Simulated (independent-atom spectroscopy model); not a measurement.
## Mn₂NiO₄: electron backscattering and penetration

Material: Mn₂NiO₄, density 5.121 g/cm³ (from a cell in the Crystallography Open Database). Simulated by single-scattering Monte Carlo in a thick homogeneous target (6000 tracks per energy, so values carry statistical noise): Dirac partial-wave elastic cross sections of free atoms and continuous slowing down by the Joy-Luo formula, without straggling or secondary electrons. Tracks are followed down to 3 % of the beam energy or 100 eV, whichever is larger.

Input settings:

```yaml
task: "sem"
elements: ["Mn", "Ni", "O"]
counts: [2, 1, 4]
density: 5.121   # g/cm^3
beam_energy: [2, 7, 20]   # keV
tilt: 0   # deg
```

Beam tilt 0° from the normal.

| beam (keV) | backscatter coefficient | mean exit energy / beam energy | depth holding 99 % of tracks (nm) | median deposition depth (nm) | radius holding 90 % of exits (nm) |
| --- | --- | --- | --- | --- | --- |
| 2 | 0.24 | 0.65 | 42 | 14 | 22 |
| 7 | 0.21 | 0.66 | 300 | 100 | 170 |
| 20 | 0.22 | 0.64 | 1700 | 580 | 1000 |

Run: 0.67 s of CPU time on 1 thread of Intel(R) Xeon(R) Processor @ 2.60GHz (shared host), peak memory 0.87 GiB.
